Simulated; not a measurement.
### Question
Monolayer TaN4Si2 (MA2Z4 (prismatic core, outer Z over the empty site)-type, P-6m2 in the vacuum cell, 7 atoms) is relaxed with the unnamed program at the r²SCAN+D4 level (PAW). What in-plane lattice and thickness result?

### Answer
a = 2.946 Å; 6.94 Å between the outermost nuclei.

Electronic character: metallic. Work function: 5.20 eV. Magnetic order: ferromagnetic. Net moment: 0.13 μB per atom. Bader charges: N -2.36 to -1.89, Si +3.16, Ta +2.18 e.

The layer was typed in or built on a layer type; whether it exists free-standing was not checked. The r²SCAN+D4 relaxation kept the symmetry of its start; whether a distortion lowers the energy is not shown. Spin order of the final state: ferromagnetic, the only order run, not a proven ground state. The cell computed holds one magnetic atom, so no antiferromagnetic order was within reach. Other orbital occupations within this spin state were not tried. No Hubbard U is applied. Scalar-relativistic: spin–orbit coupling is off unless named, which matters more the heavier the elements.

Potentials: the later of the program's two PAW sets.
